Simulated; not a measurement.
Ta$_{2}$O$_{5}$ (space group Pmmm)

```
Ta2O5
1.0
    3.67004     0.00000     0.00000
    0.00000     3.85904     0.00000
    0.00000     0.00000     6.43317
Ta O
2 5
Cartesian
  1.83502   0.00000   3.21659
  0.00000   0.00000   0.00000
  1.83502   1.92952   3.21659
  0.00000   0.00000   4.36974
  0.00000   0.00000   2.06343
  0.00000   1.92952   0.00000
  1.83502   0.00000   0.00000
```

This relaxed cell (volume V₀) is scaled evenly in all directions, its shape held. The atoms relax within the cell's symmetry.

These are PBEsol (plane waves to 420 eV, PAW, scalar-relativistic) values and carry that method's errors. k mesh 9×9×5 (Γ-centred), Fermi-Dirac smearing 0.05 eV. Compression counts positive. Spin-orbit coupling is left out, though Ta is heavy. Ta2O5 is run without spin polarisation. Ta2O5 was relaxed with its symmetry unable to fall. This structure of Ta2O5 comes from the Materials Project and wasn't matched to a measured cell, so whether it has been observed is unchecked.

At one point of the scan the stress tensor (GPa) is:

```
    6.0      0.0      0.0
    0.0      6.1      0.0
    0.0      0.0      3.2
```

Which point is it?
(A) V/V₀ = 0.950
(B) V/V₀ = 0.990
(C) V/V₀ = 0.960
(D) V/V₀ = 0.980

D, V/V₀ = 0.980

(A scan under strain: stresses follow from slopes of the energy per volume, elastic moduli from its curvatures.)
